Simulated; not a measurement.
**TiTe2 and its competing phases**

Theory: DFT PBE, scalar-relativistic, plane waves, PAW. Settings: cutoff 420 eV, Γ-centred meshes spaced at most about 0.3 Å⁻¹, and about 0.25 Å⁻¹ or finer for metals (2π included), Gaussian smearing. Spin is collinear in cells that carry moments; the others ran without spin or lost their moments.

The zero of energy is the elements' standard structures at the same level; no fitted shifts are applied.

All energies are static (0 K, no zero-point motion). Weakly bound directions are ill-defined at this level, which has no dispersion term (P-3m1), and this can change margins and order among such cells. These runs have no spin–orbit coupling, which can matter for Te. The reference form of Te is held partly by dispersion forces, which this level lacks. Another magnetic order may lie lower.

The competitors are the elements and 6 reference phases of this chemical system (from databases or known types: Ti2Te3, Ti3Te4, Ti5Te4, Ti5Te8, TiTe, TiTe2), relaxed at the same level; other known phases may be missing.

The candidate was reached from: random cell.

```xyz
3
Lattice="3.5340 0.0000 0.0000 0.0000 4.2843 0.0000 0.0000 0.0000 6.2473" Properties=species:S:1:pos:R:3 pbc="T T T"
Ti    1.7670    2.1421    0.0000
Te    0.0000    0.0000    3.1237
Te    0.0000    0.0000    0.0000
```

**Question.** Where does it stand against these competitors?

**Answer.** Not the lowest form: another structure of the same formula lies lower. Its formation energy is 0.268 eV/atom. The lowest competing phase at this composition is this:

```
phase      space group  source  share of atoms  ΔE_f (eV/atom)
TiTe2  P-3m1 (No. 164)     COD          1.0000          -0.702
```

The candidate lies 0.97 eV/atom above this phase. The candidate matches no cell in the subsets of the Crystallography Open Database and the Materials Project at hand. The margin is far too high for a likely synthesis. It carries parallel moments up to 1.4 μB.
